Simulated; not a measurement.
NiO, one geometry under several settings

System: NiO in a typed cell, space group C2/m, 4 atoms, 9.06 Å³ an atom.

```xyz
4
Lattice="4.1700 2.0850 2.0850 2.0850 4.1700 2.0850 2.0850 2.0850 4.1700" Properties=species:S:1:pos:R:3 pbc="T T T"
Ni    0.0000    0.0000    0.0000
Ni    4.1700    4.1700    4.1700
O     2.0707    2.0707    2.1136
O     6.2693    6.2693    6.2264
```

Calculated by all-electron full-potential LAPW: PBE, scalar-relativistic, point nuclei, basis target 0.25 meV an atom. Sampling: 4×4×4 Γ-centred k-points, fixed occupations. Collinear spin, started from 2, -2, 0, 0 μB on the atoms as listed. The k mesh is very coarse, so the numbers hold for this mesh alone. The magnetic state is the lowest met from this start; another order may lie lower. Atoms are numbered as listed.

```tsv
atom	Fx (eV/Å)	Fy (eV/Å)	Fz (eV/Å)
Ni1	0.000	0.000	0.000
Ni2	0.000	0.000	0.000
O3	0.067	0.067	-0.134
O4	-0.067	-0.067	0.134
```

Stress tensor (GPa, compression positive), pressure 3.81 GPa:
```
 3.75 -0.36 -0.36
-0.36  3.75 -0.36
-0.36 -0.36  3.93
```

Absolute spin moment 3.09 μB a cell, net 0.00; in the spheres Ni1 1.41, Ni2 -1.41.

Question: Switch to Dirac core shells (Ni 2p), geometry and mesh held. What moves?

Answer: The pressure stays at 3.81 GPa, and the forces stay within 0.001 eV/Å. Absolute spin moment 3.09 μB a cell, net 0.00; in the spheres Ni1 1.41, Ni2 -1.41.

Time and hardware: of two timed runs behind this (PBE single point; inputs of 4 atoms), the shorter took 52 s of wall time and the longer 54 s, on one thread (processor not recorded). Launch command: `dft run in.yaml --backend cpu --pin off --plain --threads 1 --events-out e.ndjson --runs-dir o`. The hosts were shared, so the times are rough. The program was a development build.
